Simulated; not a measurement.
Monolayer Sc2CTe2 (M2XT2 MXene (fcc sites)-type, P-3m1 in the vacuum cell, 5 atoms) is relaxed with r²SCAN+D4 (plane waves, PAW). What in-plane lattice and thickness result?

a = 3.418 Å; 7.00 Å between the outermost nuclei.

Electronic character: metallic. Work function: 4.91 eV. Gap with spin–orbit coupling: none.

The layer was typed in or built on a layer type; whether it exists free-standing was not checked. The cell was relaxed with r²SCAN+D4 under the symmetry of its start; its stability against distortions is not shown here. The run is not spin-polarised. Spin–orbit coupling is left out wherever it is not named.

Potentials: the later of the program's two PAW sets.
